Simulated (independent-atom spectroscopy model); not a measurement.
## Sm₆Mg₂₃C: ion backscattering

Material: Sm₆Mg₂₃C, density 3.358 g/cm³ (from a DFT-relaxed cell). Calculated for a thin film: kinematic factor at the mean atomic weight, Rutherford cross section in the laboratory frame with L'Ecuyer screening, area = atoms × cross section. Energy loss, isotope splitting and nuclear resonances are left out, resolution is ideal, and atoms about as light as the ion give no peak.

Input settings:

```yaml
task: "rbs"
elements: ["Sm", "Mg", "C"]
counts: [6, 23, 1]
density: 3.358   # g/cm^3
ion: "He"
ion_energy: 2.0   # MeV
scattering_angle: 170   # deg
```

Conditions: 2 MeV ⁴He ions, scattering angle 170°.

| energy (keV) | assignment | relative intensity | kinematic factor | cross section (b/sr) |
| --- | --- | --- | --- | --- |
| 505 | C | 0.13 | 0.2526 | 0.0375 |
| 1034 | Mg | 13.8 | 0.5170 | 0.179 |
| 1799 | Sm | 100.0 | 0.8997 | 4.99 |
